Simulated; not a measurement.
WS$_{2}$:
```yaml
crystal:
  lattice:
    - [3.17171, 0.00000, 0.00000]
    - [-1.58585, 2.74678, 0.00000]
    - [0.00000, 0.00000, 12.55165]
  atoms:
    - { symbol: W, position: [0.33333, 0.66667, 0.25000] }
    - { symbol: W, position: [0.66667, 0.33333, 0.75000] }
    - { symbol: S, position: [0.33333, 0.66667, 0.62567] }
    - { symbol: S, position: [0.66667, 0.33333, 0.12567] }
    - { symbol: S, position: [0.66667, 0.33333, 0.37433] }
    - { symbol: S, position: [0.33333, 0.66667, 0.87433] }
```

Relaxed with r²SCAN+D4.

Question: Give charges and volumes of the independent atoms from Bader basins, r²SCAN+D4 (plane waves, PAW).

Answer: 

```tsv
atom	Bader charge (e)	Bader volume (Å³)
W1	+1.46	12.7
S3	-0.73	21.0
```

Space group P6_3/mmc. The cell was relaxed with r²SCAN+D4 under the symmetry of its start; of distortions, only those at the zone centre were tested. The run is not spin-polarised. Spin–orbit coupling is left out wherever it is not named.

Potentials: the later of the program's two PAW sets.
